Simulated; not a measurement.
The relaxed structure here is a generated cell of TaN: the first start was made by a random draw of sites in a space group, and the end was not matched to a known phase here, so it may be hypothetical. Known forms of TaN include space group No. 225.

One stationary structure of TaN. All values below come from PBE (plane waves to 420 eV, PAW, scalar-relativistic).

```cif
data_N3Ta3
_chemical_formula_sum 'N3 Ta3'
_space_group_name_H-M_alt 'P 1'
_space_group_IT_number 1
_cell_length_a 2.85136
_cell_length_b 3.00378
_cell_length_c 8.58678
_cell_angle_alpha 90.000
_cell_angle_beta 90.000
_cell_angle_gamma 90.000
loop_
_space_group_symop_operation_xyz
  'x, y, z'
loop_
_atom_site_label
_atom_site_type_symbol
_atom_site_fract_x
_atom_site_fract_y
_atom_site_fract_z
_atom_site_occupancy
N1 N 0.00000 0.50000 0.75655 1
N2 N 0.00000 0.50000 0.24345 1
N3 N 0.00000 0.00000 0.50000 1
Ta1 Ta 0.50000 0.00000 0.67956 1
Ta2 Ta 0.50000 0.00000 0.32044 1
Ta3 Ta 0.00000 0.50000 0.00000 1
```

Q: Determine the symmetry and give the standard cell with its independent sites.

A: Space group Pmmm (No. 47); a = 2.8514 Å, b = 3.0038 Å, c = 8.5868 Å, α = β = γ = 90.00°

| atom | site | symmetry | x | y | z |
|---|---|---|---|---|---|
| N | 2r | mm2 | 0.0000 | 0.5000 | 0.2434 |
| N | 1c | mmm | 0.0000 | 0.0000 | 0.5000 |
| Ta | 2s | mm2 | 0.5000 | 0.0000 | 0.3204 |
| Ta | 1e | mmm | 0.0000 | 0.5000 | 0.0000 |

Q: Give the shortest distances between elements (the closest pairs, up to four, under 3.6 Å).

A: N–Ta 2.09 Å; N–N 2.67 Å; Ta–Ta 2.85 Å.

| Item | Value |
|---|---|
| Volume per atom | 12.26 Å³ |
| Band gap | zero (metallic) |
| Density of states at the Fermi level | about 0.33 states/eV/atom (0.05 eV Fermi–Dirac broadening, 16×15×6 k-mesh) |

No spin polarisation in the result.

The run could not lose the symmetry of its start, so the end can be a saddle point.
